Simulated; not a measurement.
Input file for the program:

Input:
```yaml
crystal:
  lattice:
    - [8.1923501239, 0.0, 0.0]
    - [0.0, 13.157825303, 0.0]
    - [-4.9076650552, 0.0, 7.7287611277]
  atoms:
    - { symbol: S, position: [0.6490494063, 0.6544337846, 0.3215197904] }
    - { symbol: S, position: [0.3509505937, 0.3455662154, 0.6784802096] }
    - { symbol: S, position: [0.3509505937, 0.6544337846, 0.1784802096] }
    - { symbol: S, position: [0.6490494063, 0.3455662154, 0.8215197904] }
    - { symbol: S, position: [0.8132931864, 0.420474607, 0.3369058729] }
    - { symbol: S, position: [0.1867068136, 0.579525393, 0.6630941271] }
    - { symbol: S, position: [0.1867068136, 0.420474607, 0.1630941271] }
    - { symbol: S, position: [0.8132931864, 0.579525393, 0.8369058729] }
    - { symbol: S, position: [0.7451168959, 0.5566202439, 0.2082771177] }
    - { symbol: S, position: [0.2548831041, 0.4433797561, 0.7917228823] }
    - { symbol: S, position: [0.2548831041, 0.5566202439, 0.2917228823] }
    - { symbol: S, position: [0.7451168959, 0.4433797561, 0.7082771177] }
    - { symbol: S, position: [0.58507215, 0.3220514908, 0.1992763679] }
    - { symbol: S, position: [0.41492785, 0.6779485092, 0.8007236321] }
    - { symbol: S, position: [0.41492785, 0.3220514908, 0.3007236321] }
    - { symbol: S, position: [0.58507215, 0.6779485092, 0.6992763679] }
    - { symbol: S, position: [0.0808305975, 0.2056369691, 0.8829485662] }
    - { symbol: S, position: [0.9191694025, 0.7943630309, 0.1170514338] }
    - { symbol: S, position: [0.9191694025, 0.2056369691, 0.6170514338] }
    - { symbol: S, position: [0.0808305975, 0.7943630309, 0.3829485662] }
    - { symbol: S, position: [0.2465579334, 0.9712952856, 0.0278708381] }
    - { symbol: S, position: [0.7534420666, 0.0287047144, 0.9721291619] }
    - { symbol: S, position: [0.7534420666, 0.9712952856, 0.4721291619] }
    - { symbol: S, position: [0.2465579334, 0.0287047144, 0.5278708381] }
    - { symbol: S, position: [0.3109798654, 0.1087270409, 0.964368432] }
    - { symbol: S, position: [0.6890201346, 0.8912729591, 0.035631568] }
    - { symbol: S, position: [0.6890201346, 0.1087270409, 0.535631568] }
    - { symbol: S, position: [0.3109798654, 0.8912729591, 0.464368432] }
    - { symbol: S, position: [0.148892745, 0.8744673742, 0.8212832189] }
    - { symbol: S, position: [0.851107255, 0.1255326258, 0.1787167811] }
    - { symbol: S, position: [0.851107255, 0.8744673742, 0.6787167811] }
    - { symbol: S, position: [0.148892745, 0.1255326258, 0.3212832189] }
kpoints:
  mp_grid: { grid: [4, 2, 4] }
  band_path:
    path:
      - [[0.0, 0.0, 0.0], [0.0, 0.5, 0.0], [0.0, 0.5, 0.5], [0.0, 0.0, 0.5], [0.0, 0.0, 0.0], [-0.5, 0.0, 0.5], [-0.5, 0.5, 0.5], [0.0, 0.5, 0.0], [-0.5, 0.5, 0.0], [-0.5, 0.0, 0.0], [0.0, 0.0, 0.0]]  # Γ-Z-D-B-Γ-A-E-Z-C_2-Y_2-Γ
      - [VBM, CBM]
    npoints: 6
hamiltonian:
  xc: r2scan
  dispersion: d4
  pseudopotentials: { kind: paw }
scf:
  n_extra_bands: 40
  convergence: { dr2_threshold: 0.0000000001 }
  occupations: { method: fixed }
checkpoint: { write: static.run }
output:
  forces: true
  stress: true
  eigenvalues: true
  cutoff_correction: 700 eV
  dos:
    e_range: [-15.0, 12.0]
    de: 0.05
    nscf_kmesh: { grid: [6, 4, 6] }
    projected: { site_lists: { cell: [S] } }
```

Output (shortened):

```
Pseudopotential: S, paw, valence charge 6
Functional definition: r2SCAN
Crystal: 32 atoms, lattice volume = 833.110 Å³
Basis set: ecut = 500 eV, 21155 PW (Γ), exchange–correlation on 240×384×288 points (64 copies of the dense FFT grid, shifted against one another)
Bands: 136, of which v1, the nominal top of the filled ones, is band 96 counted from 1 (95 counted from 0)
Symmetry: 4 space group operations
Space group: P2/c (ITA 13), of the structure as read, at distance tolerance 9.4e-5 Å
k-points: 20 of 32
SCF iter   1: F=—  HF=-28988.986000 eV  |F-HF|=—  |Δ(HF+E_count)|=         —  Δρ=5.56e-3  dr2=2.41e-1  dr2_τ=4.90e-1  ethr=1.77e-3  ⟨swp⟩=5.0  Hψ=9954  notcnv=0  defer=680
preconditioner: auto → Resta (q_TF=auto, 2.136 Å⁻¹)
SCF iter   2: F=—  HF=-28989.126463 eV  |F-HF|=—  |Δ(HF+E_count)|=   1.40e-1  Δρ=2.94e-3  dr2=5.40e-2  dr2_τ=1.33e-3  ethr=1.25e-4  ⟨swp⟩=2.1  Hψ=4485  notcnv=0  defer=752
SCF iter   3: F=—  HF=-28989.105980 eV  |F-HF|=—  |Δ(HF+E_count)|=   2.05e-2  Δρ=3.22e-4  dr2=7.66e-4  dr2_τ=8.32e-5  ethr=2.81e-5  ⟨swp⟩=3.0  Hψ=3510  notcnv=0  defer=759
SCF iter   4: F=—  HF=-28989.106219 eV  |F-HF|=—  |Δ(HF+E_count)|=   2.39e-4  Δρ=1.04e-4  dr2=1.36e-4  dr2_τ=9.11e-6  ethr=3.99e-7  ⟨swp⟩=2.0  Hψ=3932  notcnv=0  defer=758
SCF iter   5: F=—  HF=-28989.106232 eV  |F-HF|=—  |Δ(HF+E_count)|=   1.29e-5  Δρ=3.42e-5  dr2=1.91e-5  dr2_τ=7.93e-7  ethr=7.08e-8  ⟨swp⟩=2.0  Hψ=3326  notcnv=0  defer=712
SCF iter   6: F=—  HF=-28989.106235 eV  |F-HF|=—  |Δ(HF+E_count)|=   3.63e-6  Δρ=9.12e-6  dr2=1.28e-6  dr2_τ=5.35e-8  ethr=9.94e-9  ⟨swp⟩=2.0  Hψ=3473  notcnv=0  defer=682
SCF iter   7: F=—  HF=-28989.106458 eV  |F-HF|=—  |Δ(HF+E_count)|=   2.23e-4  Δρ=4.19e-6  dr2=3.16e-7  dr2_τ=1.80e-8  ethr=6.69e-10  ⟨swp⟩=2.0  Hψ=4164  notcnv=0  defer=683
SCF iter   8: F=—  HF=-28989.106458 eV  |F-HF|=—  |Δ(HF+E_count)|=  9.28e-10  Δρ=9.36e-7  dr2=1.53e-8  dr2_τ=8.01e-10  ethr=1.64e-10  ⟨swp⟩=2.0  Hψ=3362  notcnv=0  defer=683
SCF iter  11: F=-28989.106458 eV  HF=-28989.106458 eV  |F-HF|=3.64e-12  |Δ(HF+E_count)|=  4.00e-11  Δρ=3.38e-8  dr2=1.78e-11  dr2_τ=1.41e-12  ethr=1.00e-12  ⟨swp⟩=17.6  Hψ=17774  notcnv=0
SCF 1 converged in 11 iterations: F = -28989.106458 eV  dr2 = 1.78e-11
NSCF: frozen V_eff on 80 k-points
WARN: pass on a band path, mesh or list of k-points …
NSCF: frozen V_eff on 80 k-points
WARN: pass on a band path, mesh or list of k-points …
NSCF: frozen V_eff on 80 k-points
WARN: pass on a band path, mesh or list of k-points …
NSCF: frozen V_eff on 80 k-points
WARN: pass on a band path, mesh or list of k-points …
NSCF: frozen V_eff on 80 k-points
WARN: pass on a band path, mesh or list of k-points …
NSCF: frozen V_eff on 50 k-points
NSCF: frozen V_eff on 20 k-points
NSCF: frozen V_eff on 38 k-points
NSCF: frozen V_eff on 30 k-points
NSCF: frozen V_eff on 10 k-points
NSCF: frozen V_eff on 15 k-points
NSCF: frozen V_eff on 2 k-points
NSCF: frozen V_eff on 68 k-points
pass on a band path, mesh or list of k-points …
NSCF: frozen V_eff on 60 k-points
SCF converged after 11 iterations
Free energy (F): -28989.106458 eV
Harris-Foulkes:  -28989.106458 eV  (|F-HF|=3.64e-12)
Internal energy: -28989.106458 eV  (E = F + TS)
E sigma→0 (E₀):  -28989.106458 eV
Estimated correction to a cutoff of 700 eV: -0.026379 eV
Fermi energy:    2.591909 eV
--- Per-component energies (eV) ---
  E_band       = -758.357880
  E_kinetic    = 3384.096065
  E_local      = -5878.119922  (includes V_loc(G=0)·N_el)
  E_nonlocal   = 919.676447
  E_hartree    = 1915.050336
  E_xc         = -2909.476722
  E_vxc        = -3001.310057  (∫ρ·V_xc dr)
  E_paw        = -19501.966740  (= ΣΔE_a)
  E_vpaw       = -162.963894  (= ΣTr[D̂ρ^β])
  E_aug_tail   = 0.000030  (compensation charges beyond the density's cutoff)
  E_vtau       = 150.162785  (kinetic-family band-sum trace: ∫τ·v_τ [+ j·A + Jᵃ·Aᵃ] dr)
  E_ewald      = -6911.701065
  E_disp       = -3.152351  (pairwise vdW)
  E_core_change = -3.512536  (= ΣΔE_core)
  E_smearing   =  0.000000  (= −TS)
  E_closure    = 0.000000  (closes the sum)
  Σ components = -28989.106458   (vs F -28989.106458, Δ=0.00e0)
  [band-id]    e_kinetic+e_local+e_nonlocal+2·e_hartree+e_vxc+e_vpaw+e_augmentation_tail+e_vtau = -758.357874   (vs E_band -758.357880, Δ=6.64e-6)
--- Forces (eV/Å), atoms counted from 1 ---
  atom   1  S      0.00135577     0.00064270    -0.00104359
  atom   2  S     -0.00135577    -0.00064270     0.00104359
  atom   3  S     -0.00135577     0.00064270     0.00104359
  atom   4  S      0.00135577    -0.00064270    -0.00104359
  atom   5  S      0.00041039     0.00061613     0.00029202
  atom   6  S     -0.00041039    -0.00061613    -0.00029202
  atom   7  S     -0.00041039     0.00061613    -0.00029202
  atom   8  S      0.00041039    -0.00061613     0.00029202
  atom   9  S     -0.00005861    -0.00059268     0.00063299
  atom  10  S      0.00005861     0.00059268    -0.00063299
  atom  11  S      0.00005861    -0.00059268    -0.00063299
  atom  12  S     -0.00005861     0.00059268     0.00063299
  atom  13  S     -0.00002551    -0.00057835     0.00187577
  atom  14  S      0.00002551     0.00057835    -0.00187577
  atom  15  S      0.00002551    -0.00057835    -0.00187577
  atom  16  S     -0.00002551     0.00057835     0.00187577
  atom  17  S      0.00093526     0.00070152     0.00006691
  atom  18  S     -0.00093526    -0.00070152    -0.00006691
  atom  19  S     -0.00093526     0.00070152    -0.00006691
  atom  20  S      0.00093526    -0.00070152     0.00006691
  atom  21  S      0.00019891     0.00133242     0.00034725
  atom  22  S     -0.00019891    -0.00133242    -0.00034725
  atom  23  S     -0.00019891     0.00133242    -0.00034725
  atom  24  S      0.00019891    -0.00133242     0.00034725
  atom  25  S     -0.00063782    -0.00083758     0.00012951
  atom  26  S      0.00063782     0.00083758    -0.00012951
  atom  27  S      0.00063782    -0.00083758    -0.00012951
  atom  28  S     -0.00063782     0.00083758     0.00012951
  atom  29  S     -0.00201139    -0.00121220    -0.00094524
  atom  30  S      0.00201139     0.00121220     0.00094524
  atom  31  S      0.00201139    -0.00121220     0.00094524
  atom  32  S     -0.00201139     0.00121220    -0.00094524
  max |Σ_I F_I| component: 4.34e-19 eV/Å
--- Stress (GPa, compression-positive) ---
        0.002215       0.000000       0.000603
        0.000000       0.002269       0.000000
        0.000603       0.000000       0.000572
  P = ⅓ Tr σ = 0.0017 GPa (0.017 kbar)
--- Band table (eV; the first three rows and the last of 20) ---
  k-point 0: bands = ["-14.6230", "-14.4902", "-14.4362", "-14.3851", "-13.7490", "-13.6626", "-13.6181", "-13.6068", "-13.5993", "-13.5592", "-13.5473", "-13.5379", "-11.4283", "-11.4153", "-11.4074", "-11.3931", "-11.3859", "-11.3461", "-11.3382", …
  k-point 1: bands = ["-14.5919", "-14.4757", "-14.4513", "-14.4088", "-13.7381", "-13.6532", "-13.6474", "-13.6086", "-13.5955", "-13.5591", "-13.5588", "-13.5452", "-11.4401", "-11.4155", "-11.4062", "-11.3701", "-11.3599", "-11.3487", "-11.3354", …
  k-point 2: bands = ["-14.5167", "-14.5167", "-14.4438", "-14.4438", "-13.7041", "-13.7041", "-13.6204", "-13.6204", "-13.5847", "-13.5847", "-13.5565", "-13.5565", "-11.4363", "-11.4363", "-11.3759", "-11.3759", "-11.3443", "-11.3443", "-11.3057", …
  k-point 19: bands = ["-14.5193", "-14.5193", "-14.4368", "-14.4368", "-13.6761", "-13.6761", "-13.6325", "-13.6325", "-13.6052", "-13.6052", "-13.5619", "-13.5619", "-11.4405", "-11.4405", "-11.3894", "-11.3894", "-11.3325", "-11.3325", "-11.2915", …
```

Cost: very roughly 90 core-minutes on shared cores.

The workflow started from a Materials Project entry (that database holds measured and hypothetical structures alike); the Crystallography Open Database files this formula in space group No. 13, but the cells were not matched. It is not the phase usual at ambient conditions (space group No. 70). The r²SCAN+D4 relaxation kept the symmetry of its start; its stability against distortions is not shown here.

Potentials: the later of the program's two PAW sets.

The program is a plane-wave DFT code.
